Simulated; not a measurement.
BaGaSiH:
```cif
data_HBaGaSi
_chemical_formula_sum 'Ba1 Ga1 Si1 H1'
_space_group_name_H-M_alt 'P3m1'
_space_group_IT_number 156
_space_group_name_Hall 'P 3 -2"'
_cell_length_a 4.21031
_cell_length_b 4.21031
_cell_length_c 5.03273
_cell_angle_alpha 90.000
_cell_angle_beta 90.000
_cell_angle_gamma 120.000
loop_
_atom_site_label
_atom_site_type_symbol
_atom_site_symmetry_multiplicity
_atom_site_Wyckoff_symbol
_atom_site_fract_x
_atom_site_fract_y
_atom_site_fract_z
_atom_site_occupancy
Ba1 Ba 1 a 0.00000 0.00000 0.99879 1
Ga1 Ga 1 c 0.66667 0.33333 0.53741 1
Si1 Si 1 b 0.33333 0.66667 0.45700 1
H1 H 1 c 0.66667 0.33333 0.88050 1
```

Relaxed with LDA.

Task: Decompose the optical modes at the zone centre into irreducible representations, and say which are infrared and Raman allowed.

Result: Point group 3m: Γ_opt = 3A1 + 3E. Infrared: A1, E. Raman: A1, E.

Task: Assign frequencies (DFPT, DFT-LDA with PAW potentials; without the LO–TO term).

Result: E 120, A1 134, A1 175, E 334, E 911, A1 1165 cm⁻¹.

The first step of the workflow began from a Materials Project structure, measured or hypothetical; the Crystallography Open Database files this formula in space group No. 156, but the cells were not matched. Its standing as an ambient phase is unchecked. Symmetry was held in the LDA relaxation; phonons on a q-mesh show no instability. Scalar-relativistic: spin–orbit coupling is off unless named, which matters more the heavier the elements.

Potentials: the later of the program's two PAW sets.
